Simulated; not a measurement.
CuPt:
```yaml
crystal:
  lattice:
    - [1.35690, 0.78341, 4.26691]
    - [-1.35690, 0.78341, 4.26691]
    - [0.00000, -1.56681, 4.26691]
  atoms:
    - { symbol: Cu, position: [0.00000, 0.00000, 0.00000] }
    - { symbol: Pt, position: [0.50000, 0.50000, 0.50000] }
```

Relaxed with r²SCAN. Special points in fractions of this cell's reciprocal vectors: Γ (0.000, 0.000, 0.000); T (0.500, 0.500, 0.500); H2 (0.811, 0.189, 0.500); H0 (0.500, -0.189, 0.189); L (0.500, 0.000, 0.000); S0 (0.345, -0.345, 0.000); S2 (0.655, 0.000, 0.345); F (0.500, 0.000, 0.500).

Q: List the band energies nearest the Fermi level at these points for r²SCAN (plane waves, PAW).

A: In eV from the Fermi level; about four levels below and three above (degenerate sets whole), none deeper than 8.9 eV; … stands for higher levels left out; points with the same levels are listed once.

| k | below | above |
|---|---|---|
| Γ | -1.84 -1.84 -0.45 -0.45 -0.07 | … |
| T | -1.94 -1.94 -1.18 -1.18 | … |
| H2 | -1.98 -1.91 -1.26 -0.60 | 3.99 4.62 … |
| L | -2.67 -2.16 -2.08 -1.45 | 0.48 1.06 3.61 |
| S0 | -2.04 -1.80 -1.31 -0.69 | 4.10 4.39 … |
| F | -1.15 -0.57 -0.55 -0.22 | 0.51 1.97 … |

Space group R-3m. The first step of the workflow began from a Materials Project structure, measured or hypothetical; the Crystallography Open Database copy checked does not list it. With Cu and Pt taken as one species the cell comes close to the higher symmetry Fm-3m (a slightly distorted fcc lattice), so it may be an ordered model of a mixed-site phase. Its standing as an ambient phase is unchecked. Symmetry was held in the r²SCAN relaxation; of distortions, only those at the zone centre were tested. The run is not spin-polarised. Scalar-relativistic: spin–orbit coupling is off unless named, which matters more the heavier the elements.

Potentials: the later of the program's two PAW sets.
